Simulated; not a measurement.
YOF:
```cif
data_F6O6Y6
_chemical_formula_sum 'Y6 O6 F6'
_space_group_name_H-M_alt 'R-3m :H'
_space_group_IT_number 166
_space_group_name_Hall '-R 3 2"'
_cell_length_a 3.81968
_cell_length_b 3.81968
_cell_length_c 19.10766
_cell_angle_alpha 90.000
_cell_angle_beta 90.000
_cell_angle_gamma 120.000
loop_
_atom_site_label
_atom_site_type_symbol
_atom_site_symmetry_multiplicity
_atom_site_Wyckoff_symbol
_atom_site_fract_x
_atom_site_fract_y
_atom_site_fract_z
_atom_site_occupancy
Y1 Y 6 c 0.00000 0.00000 0.25917 1
O1 O 6 c 0.00000 0.00000 0.37820 1
F1 F 6 c 0.00000 0.00000 0.12991 1
```
(The calculation used a cell of 6 atoms; values per cell refer to that cell.)

Relaxed with PBE.

Q: Which orbitals make up the states near the band edges in DFT-PBE with PAW potentials?

A: Top 1 eV of the valence band: O 2p 82 %, Y 4d 9 %, F 2p 7 %. Bottom 1 eV of the conduction band: Y 4d 78 %, O 2p 13 %. Projections are on Löwdin-orthogonalised atomic valence shells; empty p or d shells of many metals are not among them.

Q: Tabulate the density of states.

A: States/eV per cell of 6 atoms, in 0.25 eV bins, energy from the valence-band maximum.

```
E (eV)  total  Y 4d   F 2p  O 2p
------  -----  ----  -----  ----
-7.85    0.00  0.00   0.00  0.00
-7.60    0.00  0.00   0.00  0.00
-7.35    0.00  0.00   0.00  0.00
-7.10    0.00  0.00   0.00  0.00
-6.85    0.00  0.00   0.00  0.00
-6.60    0.00  0.00   0.00  0.00
-6.35    0.00  0.00   0.00  0.00
-6.10    0.00  0.00   0.00  0.00
-5.85    0.00  0.00   0.00  0.00
-5.60    0.00  0.00   0.00  0.00
-5.35    0.00  0.00   0.00  0.00
-5.10    0.00  0.00   0.00  0.00
-4.85    0.05  0.01   0.04  0.01
-4.60    2.49  0.32   1.89  0.17
-4.35    5.72  0.68   4.65  0.22
-4.10   15.74  1.23  13.61  0.47
-3.85    0.00  0.00   0.00  0.00
-3.60    0.19  0.02   0.13  0.03
-3.35    8.41  0.75   6.34  1.00
-3.10   10.57  0.65   8.89  0.74
-2.85    4.83  0.24   4.32  0.22
-2.60    0.00  0.00   0.00  0.00
-2.35    0.00  0.00   0.00  0.00
-2.10    1.46  0.30   0.11  0.97
-1.85    6.29  1.09   0.82  4.09
-1.60    7.31  0.95   0.88  5.21
-1.35    8.83  0.77   1.17  6.49
-1.10    1.35  0.17   0.17  0.96
-0.85    5.31  0.60   0.58  3.96
-0.60    6.22  0.66   0.52  4.91
-0.35    8.83  0.61   0.40  7.56
-0.10    2.40  0.09   0.05  2.19
0.15     0.00  0.00   0.00  0.00
0.40     0.00  0.00   0.00  0.00
0.65     0.00  0.00   0.00  0.00
0.90     0.00  0.00   0.00  0.00
1.15     0.00  0.00   0.00  0.00
1.40     0.00  0.00   0.00  0.00
1.65     0.00  0.00   0.00  0.00
1.90     0.00  0.00   0.00  0.00
2.15     0.00  0.00   0.00  0.00
2.40     0.00  0.00   0.00  0.00
2.65     0.00  0.00   0.00  0.00
2.90     0.00  0.00   0.00  0.00
3.15     0.00  0.00   0.00  0.00
3.40     0.00  0.00   0.00  0.00
3.65     0.00  0.00   0.00  0.00
3.90     0.00  0.00   0.00  0.00
4.15     0.00  0.00   0.00  0.00
4.40     0.00  0.00   0.00  0.00
4.65     0.00  0.00   0.00  0.00
4.90     0.08  0.07   0.00  0.01
5.15     1.13  0.94   0.03  0.14
5.40     1.81  1.43   0.04  0.27
5.65     2.56  1.96   0.06  0.38
5.90     1.66  1.24   0.04  0.16
6.15     2.26  1.83   0.04  0.07
6.40     7.14  6.24   0.25  0.30
6.65     6.37  5.55   0.16  0.24
6.90     3.57  2.89   0.06  0.16
7.15     6.97  5.58   0.09  0.29
7.40     5.65  4.52   0.07  0.24
7.65     4.01  2.90   0.05  0.19
7.90     3.03  2.19   0.04  0.16
8.15     1.71  1.17   0.04  0.10
8.40     5.34  3.91   0.19  0.16
8.65     5.34  3.83   0.21  0.21
8.90     3.24  2.31   0.11  0.26
9.15     6.96  5.50   0.25  0.77
9.40     6.67  5.09   0.30  0.88
9.65     4.86  3.42   0.24  0.73
```

The first step of the workflow began from a Materials Project structure, measured or hypothetical; the Crystallography Open Database files this formula in space group No. 166, but the cells were not matched. Whether it is the stable phase at ambient conditions was not checked. The cell was relaxed with PBE under the symmetry of its start; its stability against distortions is not shown here. No spin polarisation was allowed. Scalar-relativistic: spin–orbit coupling is off unless named, which matters more the heavier the elements.

Potentials: the later of the program's two PAW sets.
